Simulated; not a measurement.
HfC (rock salt, Fm-3m) at seven volumes, plane-wave PAW PBEsol, scaled uniformly. One row is withheld.

| V (Å³/atom) | P (GPa) |
|---|---|
| 11.121 | 28.17 |
| 11.488 | 17.33 |
| 11.854 | 8.01 |
| 12.221 | 0.00 |
| 12.588 | -6.91 |
| 12.954 | ? |
| 13.321 | -17.99 |

Fit the shown pressures and predict the withheld one.

Third-order Birch–Murnaghan: P = (3/2)B₀(x^(7/2) − x^(5/2))[1 + (3/4)(B′ − 4)(x − 1)] with x = (V₀/V)^(2/3). Least squares on the six rows gives V₀ = 12.221 Å³/atom, B₀ = 247.7 GPa, B′ = 3.97. At V = 12.954, x = 0.9619 and P = -12.85 GPa. The run itself gave -12.86 GPa.

The PBEsol relaxation kept the symmetry of its start. The run is not spin-polarised. Spin–orbit coupling is left out wherever it is not named.

Potentials: the earlier of the program's two PAW sets. The files were generated under PBE; for other functionals the program regenerates the frozen cores, and for LDA and PBEsol the local potential too.
